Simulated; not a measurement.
Ag₂S (space group Cmcm)

```
Ag2S
1.0
    2.32723    -3.46453     0.00000
    2.32723     3.46453     0.00000
    0.00000     0.00000     7.20774
Ag S
4 2
Direct
  0.50000   0.50000   0.50000
  0.10734   0.89266   0.25000
  0.89266   0.10734   0.75000
  0.50000   0.50000   0.00000
  0.27285   0.72715   0.75000
  0.72715   0.27285   0.25000
```

The volume is varied about the relaxed value V₀ at fixed cell shape. The atoms relax within the cell's symmetry.

Method: PBEsol (plane waves to 420 eV, PAW, scalar-relativistic). k mesh 9×9×5 (Γ-centred), Fermi-Dirac smearing 0.05 eV. Energies are smeared free energies. Compression counts positive. With the shape held, the modulus is that of even scaling; a crystal free to change shape is softer. Ag2S was relaxed with its symmetry unable to fall. The relaxation of Ag2S began in Cm and ended in this group. This structure of Ag2S comes from the Materials Project and wasn't matched to a measured cell, so whether it has been observed is unchecked; the measured ambient cells at hand have space group No. 14. The zero of ΔE is the relaxed starting cell.

```json
[
 {"V (Å³/atom)": "16.272", "ΔE (meV/atom)": "117.1"},
 {"V (Å³/atom)": "17.047", "ΔE (meV/atom)": "58.6"},
 {"V (Å³/atom)": "17.822", "ΔE (meV/atom)": "23.3"},
 {"V (Å³/atom)": "18.597", "ΔE (meV/atom)": "withheld"},
 {"V (Å³/atom)": "19.371", "ΔE (meV/atom)": "0.0"},
 {"V (Å³/atom)": "20.146", "ΔE (meV/atom)": "4.3"},
 {"V (Å³/atom)": "20.921", "ΔE (meV/atom)": "15.9"},
 {"V (Å³/atom)": "21.696", "ΔE (meV/atom)": "32.8"},
 {"V (Å³/atom)": "22.471", "ΔE (meV/atom)": "53.7"}
]
```

### Question
Fit a third-order Birch-Murnaghan form (E₀, V₀, B₀, B₀′ free) to the given rows and predict ΔE at V = 18.597.

### Answer
Least squares on the 8 given rows: ΔE = E₀ + (9V₀B₀/16)·y²·[2 + (B₀′ − 4)y], y = (V₀/V)^(2/3) − 1, with V₀ = 19.366 Å³/atom, B₀ = 49.82 GPa (160.2 GPa = 1 eV/Å³; the term in eV is multiplied by 1000), B₀′ = 6.32, E₀ = -0.12 meV/atom; root-mean-square residual 0.08 meV/atom. At 18.597 the fit gives 5.1 meV/atom; the calculation gives 5.3 meV/atom, so the interpolation is off by -0.2 (-3.8 %). For the pressure the fit gives 2.3 GPa against the computed 2.3 GPa.

(Under strain, the slope of the energy per volume gives the stress and its curvature an elastic modulus.)
